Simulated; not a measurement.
Relaxed Cu$_{3}$Au (Cu3Au type):

```
CELL_PARAMETERS angstrom
      7.56101     0.00000     0.00000
      3.78050     3.78050     0.00000
      0.00000     0.00000     3.78050
ATOMIC_POSITIONS crystal
  Cu 0.75000 0.50000 0.50000
  Cu 0.25000 0.50000 0.50000
  Cu 0.00000 0.50000 0.00000
  Cu 0.50000 0.50000 0.00000
  Cu 0.25000 0.00000 0.50000
  Cu 0.75000 0.00000 0.50000
  Au 0.00000 0.00000 0.00000
  Au 0.50000 0.00000 0.00000
```

The atoms are displaced by Q × the pattern below (from a DFPT mode at M = (0.5, 0.5, 0.0), largest move 1; Q in Å), at fixed cell. It is one choice among 2 degenerate patterns. (q is in reciprocal vectors of the primitive cell; the cell shown is doubled to hold the pattern.)

```tsv
atom	x	y	z
Cu3	-0.996	0.000	0.000
Cu4	0.996	0.000	0.000
Au7	0.000	-1.000	0.000
Au8	0.000	1.000	0.000
```

Atoms not listed stay in place.

Level of theory: PBE (plane waves to 420 eV, PAW, scalar-relativistic). k mesh 12×12×12 (Γ-centred), Fermi-Dirac smearing 0.05 eV. With partly filled bands, energies and forces of such displacements shift with the k mesh and the smearing. Cu3Au is run without spin polarisation. Cu3Au was relaxed with its symmetry unable to fall. Spin-orbit coupling is left out, though Au is heavy.

| Q (Å) | −dE/dQ from forces (eV/Å) |
|---|---|
| -0.180 | 2.114 |
| -0.150 | 1.751 |
| -0.120 | 1.396 |
| -0.090 | 1.044 |
| -0.060 | 0.695 |
| -0.030 | 0.347 |
| 0.000 | 0.000 |
| 0.030 | -0.347 |
| 0.060 | -0.695 |
| 0.090 | -1.044 |
| 0.120 | -1.396 |
| 0.150 | -1.751 |
| 0.180 | -2.114 |

Problem. What harmonic wavenumber does the curvature at Q = 0 give?

Solution. 78 cm⁻¹. E″ = 11.57 eV/Å², M = Σ mᵢ|uᵢ|² = 520.0 u, ν̃ = 521.5·√(|E″|/M).

(For displaced atoms, the force is minus the slope of the energy, and its curvature is a force constant, which sets phonon frequencies.)
